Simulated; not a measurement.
## Frozen-phonon scan for MgSe (rock salt)

Relaxed MgSe (rock salt):

```
MgSe
1.0
    0.00000     5.47223     5.47223
    2.73611     0.00000     2.73611
    2.73611     2.73611     0.00000
Se Mg
2 2
Cartesian
  0.00000   0.00000   0.00000
  2.73611   5.47223   2.73611
  2.73611   2.73611   2.73611
  2.73611   5.47223   5.47223
```

A phonon eigenvector at L = (0.5, 0.0, 0.0) is frozen into this cell: atom i moves by Q times the vector below, so Q is the largest atomic displacement, in Å. The cell is held. It is one choice among 2 degenerate patterns. (q is in reciprocal vectors of the primitive cell; the cell shown is doubled to hold the pattern.)

```tsv
atom	x	y	z
Se1	0.285	-0.520	0.805
Se2	-0.285	0.520	-0.805
```

Atoms not listed stay in place.

All values below come from r2SCAN (plane waves to 500 eV, PAW, scalar-relativistic). k mesh 5×10×10 (Γ-centred), Fermi-Dirac smearing 0.05 eV. E stands for the smeared free energy. Compression counts positive. MgSe was relaxed with its symmetry unable to fall. ΔE is measured from the undisplaced structure.

```csv
Q (Å),ΔE (meV/cell),P (GPa),−dE/dQ from forces (eV/Å)
-0.180,102.1,0.93,1.173
-0.150,70.1,0.64,0.958
-0.120,44.5,0.41,0.753
-0.090,24.8,0.23,0.557
-0.060,11.0,0.10,0.367
-0.030,2.7,0.02,0.182
0.000,0.0,0.00,0.000
0.030,2.7,0.02,-0.182
0.060,11.0,0.10,-0.367
0.090,24.8,0.23,-0.557
0.120,44.5,0.41,-0.753
0.150,70.1,0.64,-0.958
0.180,102.1,0.93,-1.173
```

What the scan shows:

The energy at Q = 0.180 Å is 102.1 meV/cell. Space group of the distorted cell: P-1 (No. 2), lowered from Fm-3m. Symmetry of the curve: even: the same for both signs. Shape of the curve: a single well with its minimum at or next to zero displacement. Harmonic wavenumber from the curvature (finite differences): 102 cm⁻¹. Wavenumber by perturbation theory (DFPT, on another k mesh): 102 cm⁻¹.

(For displaced atoms, the force is minus the slope of the energy, and its curvature is a force constant, which sets phonon frequencies.)
